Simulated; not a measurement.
Data sheet: CuCl (DFT)

CuCl:
```xyz
4
Lattice="3.8188 0.0000 0.0000 -1.9094 3.3072 0.0000 0.0000 0.0000 6.3203" Properties=species:S:1:pos:R:3 pbc="T T T"
Cu     0.0000     2.2048     0.0503
Cu     1.9094     1.1024     3.2104
Cl     0.0000     2.2048     2.3830
Cl     1.9094     1.1024     5.5432
```

Space group P6_3mc (No. 186), wurtzite; conventional cell a = b = 3.8188 Å, c = 6.3203 Å, α = β = 90.00°, γ = 120.00°.

Method: PBE (plane waves, PAW). The cell and atoms are relaxed at this level. Other levels are named where they apply.

**Cell and energy**

```json
{
 "volume_per_atom": "19.96 Å³",
 "density": "4.12 g/cm³",
 "Formation energy from the elements (no fitted shifts)": "-0.38 eV/atom"
}
```

**Electronic structure**

```json
{
 "band_gap": "0.56 eV (direct)",
 "valence_band_maximum": "at Γ",
 "conduction_band_minimum": "at Γ",
 "electron_effective_mass": "0.21, 0.23, 0.23 mₑ (principal values)",
 "Hole effective mass, band 1 of 2 at the edge": "3.5 along x, 2.3 along z (mₑ)",
 "Hole effective mass, band 2 of 2 at the edge": "0.37 along x, 2.3 along z (mₑ)"
}
```

**Mechanics**

```json
{
  "Bulk modulus (Birch–Murnaghan fit)": "47.8 GPa",
  "Pressure derivative B′": "4.9"
}
```

The workflow started from an entry of the Crystallography Open Database (COD), which files this formula under 2 space groups. It is not the phase usual at ambient conditions (space group No. 216). The PBE relaxation kept the symmetry of its start; its stability against distortions is not shown here. No spin polarisation was allowed. The references are the lowest solids computed at this level, not always the standard phases (solids in place of the gases).

Potentials: the later of the program's two PAW sets.
